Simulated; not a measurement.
Zn3InGaO6:
```
CELL_PARAMETERS angstrom
      1.64481     0.94963    13.79022
     -1.64481     0.94963    13.79022
      0.00000    -1.89926    13.79022
ATOMIC_POSITIONS crystal
  Zn 0.26109 0.26109 0.26109
  Zn 0.74134 0.74134 0.74134
  Zn 0.86572 0.86572 0.86572
  In 0.00122 0.00122 0.00122
  Ga 0.13689 0.13689 0.13689
  O  0.91333 0.91333 0.91333
  O  0.08935 0.08935 0.08935
  O  0.18467 0.18467 0.18467
  O  0.80378 0.80378 0.80378
  O  0.69421 0.69421 0.69421
  O  0.30844 0.30844 0.30844
```

Relaxed with PBEsol. Special points in fractions of this cell's reciprocal vectors: Γ (0.000, 0.000, 0.000); T (0.500, 0.500, 0.500); H2 (0.830, 0.170, 0.500); H0 (0.500, -0.170, 0.170); L (0.500, 0.000, 0.000); S0 (0.335, -0.335, 0.000); S2 (0.665, 0.000, 0.335); F (0.500, 0.000, 0.500).

### Question
List the band energies nearest the valence-band maximum at these points for the unnamed program at the PBEsol level (PAW).

### Answer
In eV from the valence-band maximum; about four levels below and three above (degenerate sets whole), none deeper than 8.9 eV; points with the same levels are listed once.

```tsv
k	below	above
Γ	-0.26 -0.26 0.00 0.00	1.00 2.94 3.12
T	-0.26 -0.26 0.00 0.00	1.71 1.86 3.94
H2	-1.21 -1.08 -0.91 -0.53	6.49 7.36 7.77
L	-1.01 -0.90 -0.71 -0.48	5.23 5.49 5.84
S0	-1.21 -1.08 -0.91 -0.53	6.49 7.36 7.78
F	-1.05 -1.05 -0.60 -0.48	5.28 5.44 5.86
```

Space group R3m. The workflow started from a Materials Project entry (that database holds measured and hypothetical structures alike); the Crystallography Open Database copy checked does not list it. Whether it is the stable phase at ambient conditions was not checked. Symmetry was held in the PBEsol relaxation; whether a distortion lowers the energy is not shown. Spin–orbit coupling is left out wherever it is not named.

Potentials: the later of the program's two PAW sets.
